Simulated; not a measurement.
The relaxed structure here is a generated cell of SiW: the first start was made by a random draw of sites in a space group, and the end was not matched to a known phase here, so it may be hypothetical.

A relaxed structure of SiW. Space group Immm (No. 71). The numbers are results of r2SCAN (plane waves to 500 eV, PAW, scalar-relativistic), not measurements.

```xyz
2
Lattice="-1.5331 2.0061 2.4925 1.5331 -2.0061 2.4925 1.5331 2.0061 -2.4925" Properties=species:S:1:pos:R:3 pbc="T T T"
Si     0.0000     0.0000     2.4925
W      0.0000     0.0000     0.0000
```

For SiW, the volume per atom is 15.33 Å³. The band gap comes out as zero (metallic) and the density of states at the Fermi level is about 0.58 states/eV/atom (0.05 eV Fermi–Dirac broadening, 19×19×19 k-mesh). The shortest distances is Si–W 2.49 Å; Si–Si 3.07 Å; W–W 3.07 Å and the k-mesh comes out as 19×19×19.

Band energies at high-symmetry points (eV from the Fermi level; labels of this space group; no spin-orbit coupling), from −5 eV up to 2.3 eV:

```json
[
 {"point": "Γ", "energies": "-3.33 -2.78 -1.40 -0.60 -0.40 1.16 1.81"},
 {"point": "X", "energies": "-4.82 -4.47 -2.59 0.58 1.28 1.87 1.96"},
 {"point": "F2", "energies": "-4.68 -4.58 0.45 0.89 2.32"},
 {"point": "Σ0", "energies": "-4.68 -4.58 0.45 0.89 2.32"},
 {"point": "Y0", "energies": "-4.87 -2.48 -0.28 1.77 1.80 2.24"},
 {"point": "U0", "energies": "-4.87 -2.48 -0.28 1.77 1.80 2.24"},
 {"point": "R", "energies": "-4.10 0.63 0.72"},
 {"point": "W", "energies": "-4.37 -4.05 -0.79 0.75 1.86"}
]
```

No spin polarisation in the result.

The run could not lose the symmetry of its start: the end is stationary, and may be a saddle point rather than a minimum.
